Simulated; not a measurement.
Relaxation of RbAcTe₂ in the NaFeO2-type structure, step by step

Computed with an electronic-structure code (plane waves, PAW, 600 eV cutoff): LDA, scalar-relativistic, no spin polarisation, Γ-centred 4×4×4 mesh, 0.05 eV Gaussian smearing; PAW files: the program's generated set soft_2.

The structure was built from a prototype; whether the compound forms in it isn't claimed.

```yaml
crystal:
  lattice:
    - [2.5953616561, 1.4984327507, 9.4221531957]
    - [-2.5953616561, 1.4984327507, 9.4221531957]
    - [0.0, -2.9968655016, 9.4221531957]
  atoms:
    - { symbol: Rb, position: [0.5, 0.5, 0.5] }
    - { symbol: Ac, position: [0.0, 0.0, 0.0] }
    - { symbol: Te, position: [0.2667, 0.2667, 0.2667] }
    - { symbol: Te, position: [0.7333, 0.7333, 0.7333] }
basis:
  ecutwfc: 600
  ecutrho_ratio: 5
kpoints:
  mp_grid: { grid: [4, 4, 4] }
hamiltonian:
  xc: lda
scf:
  occupations: { method: gaussian, width: 0.05 }
output:
  forces: true
  stress: true
  eigenvalues: true
relax:
  f_tol: 0.04
  max_steps: 40
  cell: { stress_tol: 0.4, fix: [volume] }
```

Launched as:
```sh
dft run input.yaml --threads 4 --pin off --max-ram 4096MiB --backend cpu --events-out ev --progress --plain --runs-dir out
```

Positions (Å) and forces (eV/Å) at the first step:

```xyz
4
Lattice="2.595 1.498 9.422 -2.595 1.498 9.422 0.000 -2.997 9.422" Properties=species:S:1:pos:R:3:forces:R:3 pbc="T T T"
Rb    0.000    0.000   14.133    0.000    0.000    0.000
Ac    0.000    0.000    0.000    0.000    0.000    0.000
Te    0.000    0.000    7.539    0.000    0.000    0.528
Te    0.000    0.000   20.728    0.000    0.000   -0.528
```

Q: Where does the relaxation end?

A: After 3 further evaluations the energy is 25.2 meV/atom lower and the largest force component 0.001 eV/Å; space group R-3m. The volume was held, and the pressure there is -4.0 GPa, so this isn't the equilibrium cell, whose volume is 40.4 against 55.0 Å³/atom here.
```xyz
4
Lattice="2.594 1.498 9.432 -2.594 1.498 9.432 0.000 -2.995 9.432" Properties=species:S:1:pos:R:3 pbc="T T T"
Rb    0.000    0.000   14.148
Ac    0.000    0.000    0.000
Te    0.000    0.000    7.735
Te    0.000    0.000   20.561
```

The course:

```tsv
step	E − E(end) (meV/atom)	largest force component (eV/Å)	P (GPa)	a (Å)	b (Å)	c (Å)	accepted
1	25.15	0.528	-4.94	9.887	9.887	9.887	yes
2	2.32	0.101	-4.25	9.817	9.817	9.817	yes
3	0.00	0.001	-4.01	9.896	9.896	9.896	yes
4	0.00	0.001	-4.01	9.896	9.896	9.896	yes
```

Late in the path the plane-wave basis is renewed for the changed cell, which shifts energy and pressure at the same geometry (Pulay error), so rows before the renewal hold an offset.

Step 2 in full:

```xyz
4
Lattice="2.606 1.505 9.344 -2.606 1.505 9.344 0.000 -3.009 9.344" Properties=species:S:1:pos:R:3:forces:R:3 pbc="T T T"
Rb    0.000    0.000   14.017    0.000    0.000    0.000
Ac    0.000    0.000    0.000    0.000    0.000    0.000
Te    0.000    0.000    7.627    0.000    0.000    0.101
Te    0.000    0.000   20.406    0.000    0.000   -0.101
```

Run time: 32 s on 4 threads of Arm Neoverse N1, with other jobs on the host, peak memory 1.1 GiB.

No spin–orbit coupling, a notable omission for heavy elements.
